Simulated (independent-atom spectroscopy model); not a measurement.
Simulated: specular X-ray reflectivity by Parratt recursion with Névot-Croce roughness and Henke factors; no beam divergence or background; θ is the grazing angle of incidence, not 2θ. Photon energy 17479.3 eV (λ = 0.7093 Å).

**Question.** A film of Ta lies on GaN (density 6.15 g/cm³, roughness 0.32 nm). What thickness, density and surface roughness give this curve?

```tsv
θ (°)	log₁₀ R
0.09	-0.03
0.13	-0.05
0.17	-0.09
0.21	-0.18
0.25	-0.56
0.29	-1.62
0.33	-1.33
0.37	-1.83
0.41	-2.65
0.45	-2.13
0.49	-2.30
0.53	-3.18
0.57	-3.08
0.61	-2.76
0.65	-3.07
0.69	-4.22
0.73	-3.56
0.77	-3.33
0.81	-3.71
0.85	-5.24
0.89	-4.07
0.93	-3.87
0.97	-4.27
1.01	-6.68
1.05	-4.57
1.09	-4.37
1.13	-4.77
1.17	-6.91
1.21	-5.06
1.25	-4.86
1.29	-5.24
1.33	-6.52
1.37	-5.55
1.41	-5.34
1.45	-5.68
1.49	-6.54
1.53	-6.01
1.57	-5.82
1.61	-6.10
1.65	-6.71
```

**Answer.** The curve was made with thickness 12.4 nm, density 15.06 g/cm³ and roughness 0.48 nm. In a fit the fringe spacing fixes the thickness, the fringe contrast, and the critical angle where the film's is the higher one, the density, and the decay at high angle the roughness. Three successive clear minima on this grid, from 1.17° to 1.49°, give λ/(2Δsin θ) ≈ 13 nm without a refraction correction.
